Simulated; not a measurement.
A run. Input:

Input:
```yaml
crystal:
  lattice:
    - [6.3578769742, 2.4177558353, 0.0]
    - [-6.3578769742, 2.4177558353, 0.0]
    - [-1.4162846116, 0.0, 5.3010078825]
  atoms:
    - { symbol: Nb, position: [0.1002445391, 0.3800384428, 0.7461912332] }
    - { symbol: Nb, position: [0.8997554609, 0.6199615572, 0.2538087668] }
    - { symbol: Nb, position: [0.3800384428, 0.1002445391, 0.7538087668] }
    - { symbol: Nb, position: [0.6199615572, 0.8997554609, 0.2461912332] }
    - { symbol: O, position: [0.13385214, 0.7214961734, 0.627683942] }
    - { symbol: O, position: [0.86614786, 0.2785038266, 0.372316058] }
    - { symbol: O, position: [0.7214961734, 0.13385214, 0.872316058] }
    - { symbol: O, position: [0.2785038266, 0.86614786, 0.127683942] }
    - { symbol: O, position: [0.9012044501, 0.9012044501, 0.25] }
    - { symbol: O, position: [0.0987955499, 0.0987955499, 0.75] }
    - { symbol: O, position: [0.5563311844, 0.3372540165, 0.4707912369] }
    - { symbol: O, position: [0.4436688156, 0.6627459835, 0.5292087631] }
    - { symbol: O, position: [0.3372540165, 0.5563311844, 0.0292087631] }
    - { symbol: O, position: [0.6627459835, 0.4436688156, 0.9707912369] }
kpoints:
  mp_grid: { grid: [6, 6, 5] }
basis: { xc_grid: 2 }
hamiltonian:
  xc: lda
  pseudopotentials: { kind: paw }
scf:
  occupations: { method: gaussian, width: 0.01 }
relax:
  f_tol: 0.002
  max_steps: 60
  cell: { stress_tol: 0.03 }
output: { eigenvalues: true }
```

Output (shortened):

```
Pseudopotential: Nb, paw, valence charge 13
Pseudopotential: O, paw, valence charge 6
Functional definition: SPW92
Crystal: 14 atoms, lattice volume = 162.972 Å³
Basis set: ecut = 420 eV, 3193 PW (Γ), exchange–correlation on 96×96×80 points (8 copies of the dense FFT grid, shifted against one another)
Bands: 70, of which v1, the nominal top of the filled ones, is band 56 counted from 1 (55 counted from 0)
Symmetry: 4 space group operations
Space group: C2/c (ITA 15), of the structure as read, at distance tolerance 5.5e-5 Å
k-points: 55 of 180
SCF iter   1: F=—  HF=-23335.776068 eV  |F-HF|=—  |Δ(HF+E_count)|=         —  Δρ=2.22e-2  dr2=7.64e-1  ethr=1.77e-3  ⟨swp⟩=6.0  Hψ=14427  notcnv=0  defer=154
preconditioner: auto → Resta (q_TF=auto, 2.563 Å⁻¹)
SCF iter   2: F=—  HF=-23335.641389 eV  |F-HF|=—  |Δ(HF+E_count)|=   1.35e-1  Δρ=8.90e-3  dr2=9.27e-2  ethr=6.82e-4  ⟨swp⟩=2.0  Hψ=6392  notcnv=0  defer=407
SCF iter   3: F=—  HF=-23335.623606 eV  |F-HF|=—  |Δ(HF+E_count)|=   1.78e-2  Δρ=3.05e-3  dr2=8.52e-3  ethr=8.27e-5  ⟨swp⟩=2.0  Hψ=5590  notcnv=0  defer=407
SCF iter   4: F=—  HF=-23335.622095 eV  |F-HF|=—  |Δ(HF+E_count)|=   1.51e-3  Δρ=1.50e-3  dr2=3.28e-3  ethr=7.61e-6  ⟨swp⟩=2.0  Hψ=5495  notcnv=0  defer=407
SCF iter   5: F=—  HF=-23335.621461 eV  |F-HF|=—  |Δ(HF+E_count)|=   6.34e-4  Δρ=2.80e-4  dr2=1.18e-4  ethr=2.93e-6  ⟨swp⟩=2.0  Hψ=5690  notcnv=0  defer=407
SCF iter   6: F=—  HF=-23335.621484 eV  |F-HF|=—  |Δ(HF+E_count)|=   2.24e-5  Δρ=9.55e-5  dr2=2.42e-5  ethr=1.05e-7  ⟨swp⟩=2.0  Hψ=5387  notcnv=0  defer=407
SCF iter   7: F=—  HF=-23335.621625 eV  |F-HF|=—  |Δ(HF+E_count)|=   1.42e-4  Δρ=3.55e-5  dr2=3.71e-6  ethr=2.16e-8  ⟨swp⟩=2.4  Hψ=4897  notcnv=0  defer=407
SCF iter   8: F=—  HF=-23335.621625 eV  |F-HF|=—  |Δ(HF+E_count)|=   4.20e-7  Δρ=1.19e-5  dr2=2.09e-7  ethr=3.31e-9  ⟨swp⟩=2.0  Hψ=5024  notcnv=0  defer=407
SCF iter  10: F=-23335.621625 eV  HF=-23335.621625 eV  |F-HF|=2.07e-8  |Δ(HF+E_count)|=   2.04e-8  Δρ=3.98e-6  dr2=2.51e-8  ethr=8.93e-11  ⟨swp⟩=2.9  Hψ=11877  notcnv=0
SCF 1 converged in 10 iterations: F = -23335.621625 eV  dr2 = 2.51e-8
relax step   1: F+E_penalty+E_count = -23335.62162479 eV  Δ(F+E_penalty+E_count) = +0.000e0 eV  max|allowed force component| = 4.991e-3 eV/Å  Δτ_max = 0.0000 Å  P = -0.009 GPa  Ω = 162.972 Å³  (10 SCF iters, dr2 threshold 1.00e-7 eV, accepted)
Crystal: 14 atoms, lattice volume = 162.961 Å³
iter 1 solved again at ethr=6.15e-9 eV; its pass at ethr=3.10e-3 eV (dr2=6.88e-6 eV) is discarded
SCF iter   1: F=—  HF=-23335.621704 eV  |F-HF|=—  |Δ(HF+E_count)|=         —  Δρ=8.47e-5  dr2=5.77e-6  ethr=6.15e-9  ⟨swp⟩=2.9  Hψ=14910  notcnv=0
preconditioner: auto → Resta (q_TF=auto, 2.563 Å⁻¹)
SCF iter   2: F=—  HF=-23335.621703 eV  |F-HF|=—  |Δ(HF+E_count)|=   1.09e-6  Δρ=4.20e-5  dr2=1.49e-6  ethr=5.15e-9  ⟨swp⟩=2.0  Hψ=5589  notcnv=0
SCF iter   3: F=—  HF=-23335.621702 eV  |F-HF|=—  |Δ(HF+E_count)|=   2.45e-7  Δρ=2.16e-5  dr2=4.45e-7  ethr=1.33e-9  ⟨swp⟩=2.1  Hψ=5405  notcnv=0
SCF iter   4: F=—  HF=-23335.621702 eV  |F-HF|=—  |Δ(HF+E_count)|=   9.37e-8  Δρ=2.81e-6  dr2=1.03e-8  ethr=3.97e-10  ⟨swp⟩=2.9  Hψ=7208  notcnv=0
SCF iter   5: F=—  HF=-23335.621702 eV  |F-HF|=—  |Δ(HF+E_count)|=  2.69e-10  Δρ=1.79e-6  dr2=5.23e-9  ethr=1.39e-12  ⟨swp⟩=5.0  Hψ=13794  notcnv=0
SCF iter   6: F=-23335.621702 eV  HF=-23335.621702 eV  |F-HF|=1.02e-10  |Δ(HF+E_count)|=  8.29e-10  Δρ=5.21e-7  dr2=3.69e-10  ethr=1.39e-12  ⟨swp⟩=3.1  Hψ=13775  notcnv=0
SCF 2 converged in 6 iterations: F = -23335.621702 eV  dr2 = 3.69e-10
relax step   2: F+E_penalty+E_count = -23335.62170229 eV  Δ(F+E_penalty+E_count) = -7.750e-5 eV  max|allowed force component| = 1.460e-3 eV/Å  Δτ_max = 0.0004 Å  P = -0.001 GPa  Ω = 162.961 Å³  energy of the carried Pulay correction = +6.808e-5 eV  (6 SCF …
Crystal: 14 atoms, lattice volume = 162.961 Å³
iter 1 solved again at ethr=3.53e-8 eV; its pass at ethr=3.10e-3 eV (dr2=3.96e-5 eV) is discarded
SCF iter   1: F=—  HF=-23335.621480 eV  |F-HF|=—  |Δ(HF+E_count)|=         —  Δρ=2.12e-6  dr2=1.31e-9  ethr=3.53e-8  ⟨swp⟩=4.7  Hψ=28330  notcnv=0
preconditioner: auto → Resta (q_TF=auto, 2.563 Å⁻¹)
SCF iter   2: F=—  HF=-23335.621618 eV  |F-HF|=—  |Δ(HF+E_count)|=   1.39e-4  Δρ=1.13e-6  dr2=4.96e-10  ethr=1.17e-12  ⟨swp⟩=3.5  Hψ=9682  notcnv=0
SCF iter   3: F=—  HF=-23335.621618 eV  |F-HF|=—  |Δ(HF+E_count)|=  1.93e-10  Δρ=4.84e-7  dr2=1.43e-10  ethr=1.00e-12  ⟨swp⟩=2.3  Hψ=5870  notcnv=0
SCF iter   4: F=-23335.621618 eV  HF=-23335.621618 eV  |F-HF|=0.00e0  |Δ(HF+E_count)|=  3.27e-11  Δρ=1.05e-7  dr2=1.59e-11  ethr=1.00e-12  ⟨swp⟩=4.2  Hψ=12458  notcnv=0
SCF 3 converged in 4 iterations: F = -23335.621618 eV  dr2 = 1.59e-11
relax step   3: F+E_penalty+E_count = -23335.62161832 eV  Δ(F+E_penalty+E_count) = +8.397e-5 eV  max|allowed force component| = 1.462e-3 eV/Å  Δτ_max = 0.0000 Å  P = -0.001 GPa  Ω = 162.961 Å³  stress off target by 1.97e-2 GPa  SCF on the basis re-selected at …
basis re-selected at this cell: Δ(F+E_penalty+E_count) = +8.397e-5 eV, ΔP = -0.001 GPa vs the last step
the relaxation is at rest under the 4 symmetry operations that the run kept from its start: a minimum is not shown …
SCF converged after 4 iterations
Stability not checked: this state was not tested for a lower state beside it, because too few of the mixer's solves of this state at the end of the SCF gave a …
Free energy (F): -23335.621618 eV
Harris-Foulkes:  -23335.621618 eV  (|F-HF|=0.00e0)
Internal energy: -23335.621618 eV  (E = F + TS)
E sigma→0 (E₀):  -23335.621618 eV
Fermi energy:    9.782648 eV
--- Per-component energies (eV) ---
  E_band       = -699.809896
  E_kinetic    = 3322.538703
  E_local      = -7405.410833  (includes V_loc(G=0)·N_el)
  E_nonlocal   = 975.707643
  E_hartree    = 2496.369280
  E_xc         = -1421.287159
  E_vxc        = -1780.725450  (∫ρ·V_xc dr)
  E_paw        = -13325.947745  (= ΣΔE_a)
  E_vpaw       = -804.683555  (= ΣTr[D̂ρ^β])
  E_aug_tail   = 0.025049  (compensation charges beyond the density's cutoff)
  E_ewald      = -7980.288549
  E_core_change = 2.671992  (= ΣΔE_core)
  E_smearing   =  0.000000  (= −TS)
  E_closure    =  0.000000  (closes the sum)
  Σ components = -23335.621618   (vs F -23335.621618, Δ=0.00e0)
  [band-id]    e_kinetic+e_local+e_nonlocal+2·e_hartree+e_vxc+e_vpaw+e_augmentation_tail = -699.809882   (vs E_band -699.809896, Δ=1.33e-5)
--- Forces (eV/Å), atoms counted from 1 ---
  atom   1  Nb     0.00016236     0.00103498    -0.00010223
  atom   2  Nb    -0.00016236    -0.00103498     0.00010223
  atom   3  Nb    -0.00016236     0.00103498     0.00010223
  atom   4  Nb     0.00016236    -0.00103498    -0.00010223
  atom   5  O      0.00146229    -0.00047135    -0.00016623
  atom   6  O     -0.00146229     0.00047135     0.00016623
  atom   7  O     -0.00146229    -0.00047135     0.00016623
  atom   8  O      0.00146229     0.00047135    -0.00016623
  atom   9  O      0.00000000     0.00076936     0.00000000
  atom  10  O      0.00000000    -0.00076936     0.00000000
  atom  11  O      0.00082869     0.00142997    -0.00128148
  atom  12  O     -0.00082869    -0.00142997     0.00128148
  atom  13  O     -0.00082869     0.00142997     0.00128148
  atom  14  O      0.00082869    -0.00142997    -0.00128148
  max |Σ_I F_I| component: 8.67e-19 eV/Å
--- Stress (GPa, compression-positive) ---
        0.004144       0.000000      -0.013202
        0.000000       0.004352       0.000000
       -0.013202       0.000000      -0.012357
  P = ⅓ Tr σ = -0.0013 GPa (-0.013 kbar)
--- Band table (eV; the first three rows and the last of 55) ---
  k-point 0: bands = ["-45.8043", "-45.7824", "-45.7800", "-45.7777", "-22.3304", "-22.3045", "-22.3007", "-22.2662", "-22.1991", "-22.1117", "-22.0255", "-21.9883", "-21.9752", "-21.9687", "-21.9618", "-21.9221", "-8.9557", "-8.2155", "-8.1452", "-7.9692", …
  k-point 1: bands = ["-45.8024", "-45.7837", "-45.7815", "-45.7768", "-22.3128", "-22.2949", "-22.2838", "-22.2483", "-22.1963", "-22.1260", "-22.0410", "-22.0150", "-21.9869", "-21.9794", "-21.9550", "-21.9216", "-8.8314", "-8.1687", "-8.0426", "-7.8990", …
  k-point 2: bands = ["-45.7971", "-45.7902", "-45.7796", "-45.7775", "-22.2805", "-22.2765", "-22.2403", "-22.2042", "-22.2020", "-22.1588", "-22.0714", "-22.0624", "-22.0070", "-22.0012", "-21.9401", "-21.9270", "-8.5136", "-8.2006", "-7.8008", "-7.7492", …
  k-point 54: bands = ["-45.7931", "-45.7887", "-45.7835", "-45.7790", "-22.2654", "-22.2472", "-22.2256", "-22.2196", "-22.1462", "-22.1197", "-22.0795", "-22.0653", "-22.0360", "-22.0338", "-21.9775", "-21.9629", "-8.2861", "-8.0366", "-7.9072", "-7.8603", …
--- Relaxed structure (2 steps of the walk, 2 accepted, 1 SCFs on fresh bases) ---
  F+E_penalty+E_count = -23335.62161832 eV   max|allowed force component| = 1.462e-3 eV/Å   (the final SCF, on the basis selected at the relaxed cell)
  cell:  # Å, volume = 162.9608 Å³
    - [6.358217731149379, 2.417681248388073, -0.0010381395620347224]
    - [-6.358217731149379, 2.417681248388073, 0.0010381395620347224]
    - [-1.4172260885819348, 0.0, 5.300754430777634]
  atoms:
    - { symbol: Nb, position: [0.10024842172548426, 0.38001851407432075, 0.7462449236367676] }
    - { symbol: Nb, position: [0.8997515782745158, 0.6199814859256791, 0.2537550763632323] }
    - { symbol: Nb, position: [0.38001851407432075, 0.10024842172548427, 0.7537550763632324] }
    - { symbol: Nb, position: [0.6199814859256793, 0.8997515782745157, 0.24624492363676762] }
    - { symbol: O, position: [0.13385394190560718, 0.7214823567652551, 0.6276906001419149] }
    - { symbol: O, position: [0.8661460580943928, 0.27851764323474504, 0.37230939985808514] }
    - { symbol: O, position: [0.7214823567652551, 0.13385394190560723, 0.8723093998580853] }
    - { symbol: O, position: [0.27851764323474504, 0.8661460580943929, 0.1276906001419148] }
    - { symbol: O, position: [0.9011738650631346, 0.9011738650631346, 0.25] }
    - { symbol: O, position: [0.09882613493686566, 0.09882613493686564, 0.75] }
    - { symbol: O, position: [0.5563959532142506, 0.3373272619725774, 0.47074746155235314] }
    - { symbol: O, position: [0.4436040467857494, 0.6626727380274227, 0.5292525384476467] }
    - { symbol: O, position: [0.3373272619725774, 0.5563959532142506, 0.029252538447646786] }
    - { symbol: O, position: [0.6626727380274227, 0.4436040467857494, 0.9707474615523533] }
```

Cost: roughly 5 core-minutes on shared cores.

The workflow started from a Materials Project entry (that database holds measured and hypothetical structures alike); the Crystallography Open Database files this formula in space group No. 15, but the cells were not matched. Whether it is the stable phase at ambient conditions was not checked. The cell was relaxed with LDA under the symmetry of its start; whether a distortion lowers the energy is not shown. No spin polarisation was allowed. Scalar-relativistic: spin–orbit coupling is off unless named, which matters more the heavier the elements.

Potentials: the later of the program's two PAW sets.

The program is a plane-wave DFT code.
